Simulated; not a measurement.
Polymorphs of ZrTa, each relaxed with PBEsol (plane waves, PAW):

A: Pmma
a = 4.6480 Å, b = 3.4996 Å, c = 4.8936 Å, α = β = γ = 90.00°

```
atom  site  symmetry       x       y       z
----  ----  --------  ------  ------  ------
Ta      2e       mm2  0.7500  0.0000  0.1939
Zr      2f       mm2  0.2500  0.5000  0.2764
```

B: Cmcm
a = 2.911 Å, b = 11.297 Å, c = 4.861 Å, α = 90.00°, β = 90.00°, γ = 90.00°

| atom | site | symmetry | x | y | z |
|---|---|---|---|---|---|
| Zr | 4c | m2m | 0.0000 | 0.3211 | 0.2500 |
| Ta | 4c | m2m | 0.0000 | 0.0644 | 0.2500 |

C: CsCl type (Pm-3m)
a = 3.3966 Å, b = 3.3966 Å, c = 3.3966 Å, α = 90.00°, β = 90.00°, γ = 90.00°

```
atom  site  symmetry       x       y       z
----  ----  --------  ------  ------  ------
Ta      1a      m-3m  0.0000  0.0000  0.0000
Zr      1b      m-3m  0.5000  0.5000  0.5000
```

Problem. Rank these by energy per atom at 0 K (lowest first), as PBEsol gives it.

Solution. A (+0 meV/atom), B (+40 meV/atom), C (+45 meV/atom)

Typed or built starts, not in the databases checked: A; B; C. All cells were relaxed under the symmetry of their starts (and spin orders); stability against distortions was not tested throughout. Named crystals with no word on spin ran without spin polarisation. Scalar-relativistic: spin–orbit coupling is off unless named, which matters more the heavier the elements.

Energies hold the estimated change up to a 700 eV cutoff; steps of a few meV lie near the error of the meshes.

Potentials: the earlier of the program's two PAW sets. The files were generated under PBE; for other functionals the program regenerates the frozen cores, and for LDA and PBEsol the local potential too.
